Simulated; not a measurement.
CaGaN in space group P4/nmm (No. 129; Ga on 2c, Ca on 2c, N on 2c), PBEsol in a plane-wave PAW code, all energies at zero smearing, with the estimated change up to a 700 eV cutoff added, with one set of potentials and settings (totals compare only within such a set). Cell of 6 atoms (2 Ga, 2 Ca, 2 N): -11835.646 eV.

```
element             reference phase  E (eV/atom)
-------  --------------------------  -----------
Ga        Cmce, 4 atoms in the cell   -3743.2031
Ca       Fm-3m, 1 atoms in the cell   -1793.7315
N        P2_13, 8 atoms in the cell    -378.4882
```

Formation energy per atom, worked out: (-11835.646 − 2×(-3743.2031) − 2×(-1793.7315) − 2×(-378.4882))/6 = -0.800 eV/atom (-77 kJ per mol of atoms), at 0 K, without zero-point energy or fitted corrections.

The workflow started from an entry of the Crystallography Open Database (COD). Whether it is the stable phase at ambient conditions was not checked. The cell was relaxed with PBEsol under the symmetry of its start; whether a distortion lowers the energy is not shown. The references are the lowest solids computed at this level, not always the standard phases (solids in place of the gases).

Potentials: the later of the program's two PAW sets.
